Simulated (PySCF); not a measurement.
# What different calculations give for H3O3Sn+ (SMILES [OH][Sn+]([OH])[OH])

| quantity | value | level | conditions |
|---|---|---|---|
| highest occupied level | -16.88 eV | CAM-B3LYP/def2-TZVP, PySCF | [1] |
| highest occupied level | -19.68 eV | HF/def2-TZVP, PySCF | [1] |
| highest occupied level | -13.63 eV | PBE/def2-TZVP, PySCF | [1] |
| orbital gap | 8.78 eV | CAM-B3LYP/def2-TZVP, PySCF | [1] |
| orbital gap | 14.34 eV | HF/def2-TZVP, PySCF | [1] |
| orbital gap | 3.61 eV | PBE/def2-TZVP, PySCF | [1] |

[1] gas phase, geometry PBE0-D3(BJ)/def2-SVP.

Levels differ between rows, so values are not all on one footing.
